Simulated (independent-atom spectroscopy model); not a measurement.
Calculated thin-foil intensities (RBEB ionisation, xraylib yields and rates) for an ideal detector. Only a fixed set of main lines is modelled (Kα, Kβ; from Sc Lℓ, Lη, Lα, Lβ1-4,6,15, Lγ1-3; from Gd Mα and Mβ, which are rough), and Siegbahn partners within 80 eV are merged at their weighted mean. Lines under 0.5 % are left out. Conditions: 300 keV beam, spectrum up to 20 keV.

Question: Every element of the compound shows at least one peak. Which elements are present, and in what ratio?

```csv
energy (keV),relative intensity
0.183,18.3
1.582,1.3
1.806,32.6
1.872,14.0
1.943,1.9
1.979,100.0
2.052,38.8
8.041,3.2
9.167,66.5
9.650,0.68
10.510,4.3
10.525,0.79
10.708,25.1
10.868,5.1
10.919,12.2
12.513,4.8
12.841,1.1
12.924,1.4
14.142,20.8
15.832,3.3
```

In this model the signal per atom, relative to the largest, is 0.183 for the peak at 0.183, 0.652 for the peak at 1.806, 1.00 for the peak at 1.979.

Answer: SrB₂Ir₂. Assignments: 0.183 B Kα1,2, 1.582 Sr Lℓ, 1.806 Sr Lα1,2, 1.872 Sr Lβ1, 1.943 Sr Lβ3,4, 1.979 Ir Mα1,2, 2.052 Ir Mβ, 8.041 Ir Lℓ, 9.167 Ir Lα1,2, 9.650 Ir Lη, 10.510 Ir Lβ4, 10.525 Ir Lβ6, 10.708 Ir Lβ1, 10.868 Ir Lβ3, 10.919 Ir Lβ2,15, 12.513 Ir Lγ1, 12.841 Ir Lγ2, 12.924 Ir Lγ3, 14.142 Sr Kα1,2, 15.832 Sr Kβ1,3. Intensity over signal per atom gives B 18.3/0.183 ≈ 100, Sr 32.6/0.652 ≈ 50, Ir 100.0/1.00 ≈ 100, in the ratio 2 : 1 : 2.
